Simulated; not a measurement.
Starting cell, SnS$_{2}$ (CdI2 type):

```
SnS2
1.0
    7.25207     0.00000     0.00000
   -1.81302     3.14024     0.00000
    0.00000     0.00000     5.57350
Sn S
2 4
Direct
  0.00000   0.00000   0.00000
  0.50000   0.00000   0.00000
  0.16667   0.66667   0.26443
  0.66667   0.66667   0.26443
  0.33333   0.33333   0.73557
  0.83333   0.33333   0.73557
```

Scan: atom 1 (Sn, nearest neighbour S at 2.560 Å; its periodic images, 3.6 Å or more away, move with it) is displaced along Cartesian [111], direction (0.577, 0.577, 0.577) in Cartesian axes, by s. The other atoms stay.

The numbers are results of PBEsol-D3(BJ) (plane waves to 420 eV, PAW, scalar-relativistic), not measurements. k mesh 9×9×5 (Γ-centred), Fermi-Dirac smearing 0.05 eV. Energies are smeared free energies. Stress and pressure are positive under compression. F⊥ is the part of the force across the line. SnS2 was relaxed with its symmetry unable to fall. The zero of ΔE is the undisplaced structure.

| s (Å) | P (GPa) | ΔE (meV/cell) | |F⊥| (eV/Å) |
|---|---|---|---|
| -0.260 | (withheld) | 490 | 0.295 |
| -0.208 | 0.81 | 313 | 0.264 |
| -0.156 | (withheld) | 175 | 0.218 |
| -0.104 | (withheld) | (withheld) | 0.156 |
| -0.052 | 0.05 | 19 | 0.081 |
| 0.000 | 0.00 | 0 | 0.000 |
| 0.052 | 0.05 | 19 | 0.081 |
| 0.104 | (withheld) | (withheld) | 0.156 |
| 0.156 | (withheld) | 175 | 0.218 |
| 0.208 | 0.81 | 313 | 0.264 |
| 0.260 | (withheld) | 490 | 0.295 |

Question: Some entries are withheld; supply them.

Answer: 
- -0.260, P (GPa): 1.27
- -0.156, P (GPa): 0.46
- -0.104, P (GPa): 0.20
- -0.104, ΔE (meV/cell): 78
- 0.104, P (GPa): 0.20
- 0.104, ΔE (meV/cell): 78
- 0.156, P (GPa): 0.46
- 0.260, P (GPa): 1.27

(For displaced atoms, the force is minus the slope of the energy, and its curvature is a force constant, which sets phonon frequencies.)
